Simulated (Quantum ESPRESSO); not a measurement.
## RbAlF₄ (changed cell): field gradients at the nuclei

```
CELL_PARAMETERS angstrom
      5.04021     0.00000     0.00000
      0.00000     5.04021     0.00000
      0.00000     0.00000     6.41380
ATOMIC_POSITIONS crystal
  Rb 0.50000 0.00000 0.50000
  Rb 0.00000 0.50000 0.50000
  Al 0.50000 0.50000 0.00000
  Al 0.00000 0.00000 0.00000
  F  0.50000 0.50000 0.27913
  F  0.50000 0.50000 0.72087
  F  0.00000 0.00000 0.72087
  F  0.00000 0.00000 0.27913
  F  0.19248 0.69248 0.00000
  F  0.80752 0.30752 0.00000
  F  0.30752 0.19248 0.00000
  F  0.69248 0.80752 0.00000
```
The cell was made here from a computed Materials Project entry: strained by +2 % along the unique axis and by -1 % across it, atoms relaxed (PBE without dispersion, pw.x of a modified build of Quantum ESPRESSO, symmetry kept). The parent is RbAlF4 in P4/mbm; whether this form has been observed was not checked. Stability against distortions was not tested.

Computed: field gradients by a PBE PAW density (pw.x of Quantum ESPRESSO, JTH datasets) with the all-electron reconstruction of Petrilli and co-workers, 22.5 Ha, k-mesh 5×5×4 through Γ.

```tsv
site	site symmetry	Vzz (10²¹ V/m²)	η_Q	∣C_Q∣ (MHz)
Rb (atoms 1, 2)	mmm	-0.21	0.74	1.42 (⁸⁵Rb)
Al (atoms 3, 4)	4/m	-2.06	0.00	7.31 (²⁷Al)
F1 (atoms 5, 6, 7, 8)	4	6.46	0.00	–
F2 (atoms 9, 10, 11, 12)	m2m	11.43	0.09	–
```

Quadrupole moments taken as inputs (sizes, barn, from the tables of PySCF and pymatgen): ⁸⁵Rb 0.276, ²⁷Al 0.1466.

Convention: |Vzz| is the largest principal value, η_Q = (Vxx − Vyy)/Vzz, |C_Q| = |eQVzz/h|. Cores are frozen. Against all-electron runs on small test molecules, this scheme's |Vzz| missed by −7 % on Al, −6 to +4 % (−29 % in KF) on F. Rb had no test against all-electron runs.
